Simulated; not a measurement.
TiO2 (rutile)

```
TiO2
1.0
    4.64343     0.00000     0.00000
    0.00000     4.64343     0.00000
    0.00000     0.00000     2.96381
Ti O
2 4
Direct
  0.00000   0.00000   0.00000
  0.50000   0.50000   0.50000
  0.30513   0.30513   0.00000
  0.80513   0.19487   0.50000
  0.19487   0.80513   0.50000
  0.69487   0.69487   0.00000
```

A phonon eigenvector at Γ is frozen into this cell: atom i moves by Q times the vector below, so Q is the largest atomic displacement, in Å. The cell is held.

| atom | x | y | z |
|---|---|---|---|
| Ti1 | 0.000 | 0.000 | -0.668 |
| Ti2 | 0.000 | 0.000 | -0.668 |
| O3 | 0.000 | 0.000 | 1.000 |
| O4 | 0.000 | 0.000 | 1.000 |
| O5 | 0.000 | 0.000 | 1.000 |
| O6 | 0.000 | 0.000 | 1.000 |

Computed with PBE (plane waves to 420 eV, PAW, scalar-relativistic). k mesh 7×7×11 (Γ-centred), fixed occupations. TiO2 is run without spin polarisation. TiO2 was relaxed with its symmetry unable to fall.

At one point of the scan the forces (eV/Å) are:

| atom | Fx | Fy | Fz |
|---|---|---|---|
| Ti1 | 0.000 | 0.000 | -0.246 |
| Ti2 | 0.000 | 0.000 | -0.246 |
| O3 | -0.182 | -0.182 | 0.123 |
| O4 | -0.182 | 0.182 | 0.123 |
| O5 | 0.182 | -0.182 | 0.123 |
| O6 | 0.182 | 0.182 | 0.123 |

### Question
Which point is it?
(A) Q = -0.092 Å
(B) Q = -0.110 Å
(C) Q = 0.037 Å
(D) Q = 0.110 Å

### Answer
A, Q = -0.092 Å

(For displaced atoms, the force is minus the slope of the energy, and its curvature is a force constant, which sets phonon frequencies.)
